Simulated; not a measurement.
CsGeI₃:
```
CsGeI3
1.0
    4.12292     2.38037     3.39397
   -4.12292     2.38037     3.39397
    0.00000    -4.76074     3.39397
I Cs Ge
3 1 1
Direct
  0.50819   0.00920   0.50819
  0.50819   0.50819   0.00920
  0.00920   0.50819   0.50819
  0.00964   0.00964   0.00964
  0.52680   0.52680   0.52680
```

Relaxed with PBEsol.

Question: Give the optical modes at the zone centre with their infrared activity from DFPT, PBEsol (plane waves, PAW).

Answer: Transverse frequencies, without the LO–TO term; a row sums one degenerate level.

```tsv
ω (cm⁻¹)	degeneracy	IR ((D/Å)²/amu)	activity	symmetry
31	1	0.21	IR	A1
33	2	0.00	IR-inactive	E
40	1	0.00	IR-inactive	A2
41	2	0.02	IR	E
45	2	19.63	IR	E
54	1	5.68	IR	A1
78	2	15.66	IR	E
85	1	10.22	IR	A1
```

Space group R3m. The workflow started from an entry of the Crystallography Open Database (COD, 293 K). Its standing as an ambient phase is unchecked. The PBEsol relaxation kept the symmetry of its start; of distortions, only those at the zone centre were tested. Spin–orbit coupling is left out wherever it is not named.

Potentials: the later of the program's two PAW sets.
